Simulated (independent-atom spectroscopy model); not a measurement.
# X-ray reflectivity of GaP / GaN

Model calculation of the specular X-ray reflectivity by Parratt recursion with Névot-Croce roughness and Henke factors; no beam divergence or background; θ is the grazing angle of incidence, not 2θ. Photon energy 10000 eV; layers from the top.

```csv
layer,density (g/cm³),thickness (nm),roughness of its top (nm)
GaP,3.56,1.76,0.26
GaN,6.15,substrate,0.32
```

(θ (°), log₁₀ R): (0.100, -0.01), (0.150, -0.01), (0.200, -0.02), (0.250, -0.04), (0.300, -0.94), (0.350, -1.45), (0.400, -1.83), (0.450, -2.15), (0.500, -2.43), (0.550, -2.70), (0.600, -2.95), (0.650, -3.20), (0.700, -3.44), (0.750, -3.70), (0.800, -3.96), (0.850, -4.23), (0.900, -4.51), (0.950, -4.78), (1.000, -4.99), (1.050, -5.08), (1.100, -5.05), (1.150, -4.98), (1.200, -4.90), (1.250, -4.84), (1.300, -4.80), (1.350, -4.77), (1.400, -4.76), (1.450, -4.75), (1.500, -4.76), (1.550, -4.77), (1.600, -4.79), (1.650, -4.82), (1.700, -4.85), (1.750, -4.88), (1.800, -4.93), (1.850, -4.97), (1.900, -5.03), (1.950, -5.08), (2.000, -5.14), (2.050, -5.21), (2.100, -5.28), (2.150, -5.35), (2.200, -5.43), (2.250, -5.51), (2.300, -5.60), (2.350, -5.69), (2.400, -5.79), (2.450, -5.89), (2.500, -6.00), (2.550, -6.11)

The reflectivity stays below one half from 0.3° on. Away from its ends the grid shows 1 minimum deeper than 0.02 in log₁₀ R, and log₁₀ R is -6.1 at 2.55°.
